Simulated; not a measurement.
A comparison from first-principles data. An acoustic mirror alternates quarter-wave layers of high and low impedance; the larger the ratio, the fewer layers.

The yardstick is bcc W. Each row is paired with the reference. Frequency 5 GHz, 3 pairs, polycrystalline averages.

Where the numbers come from: density: r²SCAN, relaxed cell; longitudinal speed: r²SCAN, elastic tensor, Hill average.

Runs started from generated or typed cells of the structure named: 2H-SiC; bcc W; MgSe. Not checked to be the ambient phase: LuOs3B2 (P6/mmm, hP6). Spin–orbit coupling is left out unless named.

Definitions used: Z = ρ v_l; layer = v_l/4f; ratio = larger Z over smaller Z; isolation ≈ 20 × 3 × log₁₀(ratio), up to a constant set by the substrate.

```
crystal                density (g/cm³)  v_l (km/s)  impedance (MRayl)  quarter wave (nm)  impedance ratio  isolation (dB)
---------------------  ---------------  ----------  -----------------  -----------------  ---------------  --------------
2H-SiC                            3.22       12.41              39.96                621            2.537              24
AuAl2 (Fm-3m)                     7.68        4.81         (withheld)         (withheld)       (withheld)      (withheld)
LuOs3B2 (P6/mmm, hP6)            16.21        5.29         (withheld)         (withheld)       (withheld)      (withheld)
bcc W, reference                 19.20        5.28             101.38                264            1.000               0
HfB2 (P6/mmm)                    11.21        7.28         (withheld)         (withheld)       (withheld)      (withheld)
MgSe (rock salt)                  4.19        5.54              23.21                277            4.368              38
```

Q: Some entries are withheld; supply them.

A: 
- HfB2: Z = 11.21 × 7.28 = 81.61 MRayl; quarter wave: 7.28 km/s/(4 × 5 GHz) = 364 nm; impedance ratio: larger of 81.61/101.38 and its inverse = 1.242; isolation: 20 × 3 × log₁₀(1.242) = 6 dB.
- LuOs3B2 (P6/mmm, hP6): Z = 16.21 × 5.29 = 85.75 MRayl; quarter wave: 5.29 km/s/(4 × 5 GHz) = 265 nm; impedance ratio: larger of 85.75/101.38 and its inverse = 1.182; isolation: 20 × 3 × log₁₀(1.182) = 4 dB.
- AuAl2: Z = 7.68 × 4.81 = 36.94 MRayl; quarter wave: 4.81 km/s/(4 × 5 GHz) = 241 nm; impedance ratio: larger of 36.94/101.38 and its inverse = 2.744; isolation: 20 × 3 × log₁₀(2.744) = 26 dB.

In order of impedance ratio, highest first: MgSe (4.368 ± 0.14), AuAl2 (2.744 ± 0.087), 2H-SiC (2.537 ± 0.080), HfB2 (1.242 ± 0.039), LuOs3B2 (P6/mmm, hP6) (1.182 ± 0.037). The ± follows from allowances picked for this note (density 1 %, longitudinal speed 3 %), carried to first order and added in quadrature, each row's own inputs moving alone; ≈ joins neighbours closer than their two ± added in quadrature.

Sputtered films are textured or amorphous and softer than these crystals; shear waves need a mirror of their own. Where several phases of a formula are at hand, those over 0.1 eV/atom above the lowest were not drawn (by r²SCAN where it compared them, else by the largest value; a layered or molecular lowest phase counts only with a dispersion term); other phases could lie lower still. Rows are a sample by related chemistry or structure, familiar materials first, kept where one row at least reaches a ratio of 2.5. Limits of the draw: impedance over 8 MRayl; for moduli and speeds, an anisotropy index under 2.5, no layered crystals; no unfamiliar magnets, and cubic perovskites only if shown or known to be stable. As a rule kept out of such tables: 4f compounds, open-shell compounds run without a Hubbard term, cells found unstable in the tests at hand, cells close to a higher symmetry, and runs set to a pressure or over 12 % in volume from the crystal's fullest run.
